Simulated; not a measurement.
SrMg2Bi2 in space group P-3m1 (No. 164; Sr on 1a, Mg on 2d, Bi on 2d) under volume change, r²SCAN (plane waves, PAW), shape and atoms relaxed at each volume.

| V (Å³/atom) | E − E(relaxed) (meV/atom) | P (GPa) | gap on the k-mesh (eV) |
|---|---|---|---|
| 29.208 | 35.2 | 4.23 | 1.22 |
| 30.171 | 14.8 | 2.59 | 1.25 |
| 31.134 | 3.5 | 1.19 | 1.24 |
| 32.097 | 0.0 | 0.00 | 1.10 |
| 33.060 | 3.2 | -1.02 | 0.98 |
| 34.023 | 12.0 | -1.90 | 0.86 |
| 34.986 | 25.7 | -2.64 | 0.75 |

Question: What does a third-order Birch–Murnaghan fit give for V₀, B₀ and B′?

Answer: V₀ = 32.10 Å³/atom, B₀ = 36.8 GPa, B′ = 4.2.

The first step of the workflow began from a Materials Project structure, measured or hypothetical; the Crystallography Open Database copy checked does not list it. Whether it is the stable phase at ambient conditions was not checked. Symmetry was held in the r²SCAN relaxation; whether a distortion lowers the energy is not shown. Spin–orbit coupling is left out wherever it is not named.

Potentials: the later of the program's two PAW sets.
